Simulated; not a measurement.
Starting cell, Ca₃SnO (anti-perovskite):

```
Ca3SnO
1.0
    9.41156     0.00000     0.00000
    0.00000     4.70578     0.00000
    0.00000     0.00000     4.70578
Ca Sn O
6 2 2
Cartesian
  2.35289   0.00000   2.35289
  7.05867   0.00000   2.35289
  0.00000   2.35289   2.35289
  4.70578   2.35289   2.35289
  2.35289   2.35289   0.00000
  7.05867   2.35289   0.00000
  0.00000   0.00000   0.00000
  4.70578   0.00000   0.00000
  2.35289   2.35289   2.35289
  7.05867   2.35289   2.35289
```

A phonon eigenvector at X = (0.5, 0.0, 0.0) is frozen into this cell: atom i moves by Q times the vector below, so Q is the largest atomic displacement, in Å. The cell is held. (q is in reciprocal vectors of the primitive cell; the cell shown is doubled to hold the pattern.)

| atom | x | y | z |
|---|---|---|---|
| Ca1 | -1.000 | 0.000 | 0.000 |
| Ca2 | 1.000 | 0.000 | 0.000 |
| Ca5 | -1.000 | 0.000 | 0.000 |
| Ca6 | 1.000 | 0.000 | 0.000 |
| O9 | -0.732 | 0.000 | 0.000 |
| O10 | 0.732 | 0.000 | 0.000 |

Atoms not listed stay in place.

Calculation: LDA (plane waves to 420 eV, PAW, scalar-relativistic). k mesh 5×10×10 (Γ-centred), Fermi-Dirac smearing 0.05 eV. With partly filled bands, energies and forces of such displacements shift with the k mesh and the smearing. At this level the bands of Ca3SnO touch or barely overlap. Ca3SnO was relaxed with its symmetry unable to fall.

```tsv
Q (Å)	−dE/dQ from forces (eV/Å)
-0.180	4.422
-0.150	3.661
-0.120	2.913
-0.090	2.176
-0.060	1.446
-0.030	0.722
0.000	0.000
0.030	-0.722
0.060	-1.446
0.090	-2.176
0.120	-2.913
0.150	-3.661
0.180	-4.422
```

Problem. What harmonic wavenumber does the curvature at Q = 0 give?

Solution. 192 cm⁻¹. E″ = 24.05 eV/Å², M = Σ mᵢ|uᵢ|² = 177.4 u, ν̃ = 521.5·√(|E″|/M).

(For displaced atoms, the force is minus the slope of the energy, and its curvature is a force constant, which sets phonon frequencies.)
